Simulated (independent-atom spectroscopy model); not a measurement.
## Electron backscattering and penetration of HoCo₄B₄

Material: HoCo₄B₄, density 8.446 g/cm³ (from a DFT-relaxed cell). Monte Carlo simulation with 6000 electron tracks, free-atom Dirac elastic cross sections and the Joy-Luo stopping power; no straggling, secondaries or channelling.

Beam tilt 0° from the normal.

```tsv
beam (keV)	backscatter coefficient	mean exit energy / beam energy	depth holding 99 % of tracks (nm)	median deposition depth (nm)	radius holding 90 % of exits (nm)
25	0.33	0.71	1600	490	880
30	0.33	0.71	2200	660	1200
50	0.33	0.70	5000	1500	2800
```

Run: 3.5 s of CPU time on 1 thread of Intel(R) Xeon(R) Processor @ 2.60GHz (shared host), peak memory 0.87 GiB.
